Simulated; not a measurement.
Values for one crystal, relaxed and computed with PBE (plane waves, PAW); other levels are named.

| Quantity | Result |
|---|---|
| Volume per atom | 23.61 Å³ |
| Band gap | 2.45 eV (direct) |
| Formation energy from the elements (no fitted shifts) | -1.08 eV/atom |
| Conduction-band minimum | at Γ |
| Valence-band maximum | at Γ |

### Question
Pick the material that matches.
(A) PbS, rock salt
(B) Na2S, anti-fluorite
(C) RbCl, rock salt
(D) BeS, NiAs type

### Answer
B, Na2S, anti-fluorite

Space group Fm-3m (anti-fluorite). The cell was relaxed with PBE under the symmetry of its start. The references are the lowest solids computed at this level, not always the standard phases.

Potentials: the later of the program's two PAW sets.
